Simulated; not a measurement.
A starting guess for AgBr:

```yaml
crystal:
  lattice:
    - [0.00000, 2.88605, 2.88605]
    - [2.88605, 0.00000, 2.88605]
    - [2.88605, 2.88605, 0.00000]
  atoms:
    - { symbol: Ag, position: [0.50000, 0.50000, 0.50000] }
    - { symbol: Br, position: [0.00000, 0.00000, 0.00000] }
```

What pressure does DFT-PBE with PAW potentials find here?

1.5 GPa.

Cell and atoms are relaxed under the start's symmetry. What changes?

The volume grows by 3.7 % and the energy changes by -4 meV/atom; space group Fm-3m. Structure at the end of this first relaxation, on a coarse k-mesh:
```yaml
crystal:
  lattice:
    - [0.00000, 2.92105, 2.92105]
    - [2.92105, 0.00000, 2.92105]
    - [2.92105, 2.92105, 0.00000]
  atoms:
    - { symbol: Ag, position: [0.50000, 0.50000, 0.50000] }
    - { symbol: Br, position: [0.00000, 0.00000, 0.00000] }
```

The PBE relaxation kept the symmetry of its start. The run is not spin-polarised.

Potentials: the later of the program's two PAW sets.
